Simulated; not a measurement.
HgS:
```xyz
2
Lattice="0.0000 2.9060 2.9060 2.9060 0.0000 2.9060 2.9060 2.9060 0.0000" Properties=species:S:1:pos:R:3 pbc="T T T"
Hg     0.0000     0.0000     0.0000
S      4.3589     4.3589     4.3589
```

Relaxed with LDA. Special points in fractions of this cell's reciprocal vectors: Γ (0.000, 0.000, 0.000); X (0.500, 0.000, 0.500); U (0.625, 0.250, 0.625); K (0.375, 0.375, 0.750); L (0.500, 0.500, 0.500); W (0.500, 0.250, 0.750).

List the band energies nearest the Fermi level at these points for DFT-LDA with PAW potentials.

In eV from the Fermi level; about four levels below and three above (degenerate sets whole), none deeper than 8.9 eV; … stands for higher levels left out; points with the same levels are listed once.

| k | below | above |
|---|---|---|
| Γ | -0.66 -0.02 -0.02 -0.02 | … |
| X | -5.89 -5.06 -2.48 -2.48 | 3.10 3.14 8.24 |
| U | -5.68 -5.32 -3.07 -2.01 | 3.20 4.50 7.84 |
| L | -5.92 -5.79 -1.05 -1.05 | 1.40 6.56 6.56 |
| W | -5.51 -5.38 -3.03 -2.47 | 3.76 5.08 6.54 |

Space group F-43m (zinc blende). The cell was relaxed with LDA under the symmetry of its start. The Fermi level of a semimetal is unsure by some 0.05 eV on such meshes. Scalar-relativistic: spin–orbit coupling is off unless named, which matters more the heavier the elements.

Potentials: the later of the program's two PAW sets.
